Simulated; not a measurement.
Ir:
```
Ir
1.0
    0.00000     1.90547     1.90547
    1.90547     0.00000     1.90547
    1.90547     1.90547     0.00000
Ir
1
Direct
  0.00000   0.00000   0.00000
```

Relaxed with LDA. Special points in fractions of this cell's reciprocal vectors: Γ (0.000, 0.000, 0.000); X (0.500, 0.000, 0.500); U (0.625, 0.250, 0.625); K (0.375, 0.375, 0.750); W (0.500, 0.250, 0.750).

Q: List the band energies nearest the Fermi level at these points for LDA in a plane-wave PAW code.

A: In eV from the Fermi level; about four levels below and three above (degenerate sets whole), none deeper than 8.9 eV; … stands for higher levels left out; points with the same levels are listed once.

```json
[
 {"k": "Γ", "below": "-4.08 -4.08 -4.08 -1.26 -1.26", "above": "…"},
 {"k": "X", "below": "-8.22 -7.64", "above": "0.90 1.51 1.51"},
 {"k": "U", "below": "-7.23 -6.22 -3.02 -0.95", "above": "0.59 …"},
 {"k": "W", "below": "-6.51 -5.08 -5.08 -1.92", "above": "1.52 …"}
]
```

Space group Fm-3m (fcc (Cu type)). The cell was relaxed with LDA under the symmetry of its start. No spin polarisation was allowed. Spin–orbit coupling is left out wherever it is not named.

Potentials: the earlier of the program's two PAW sets. The files were generated under PBE; for other functionals the program regenerates the frozen cores, and for LDA and PBEsol the local potential too.
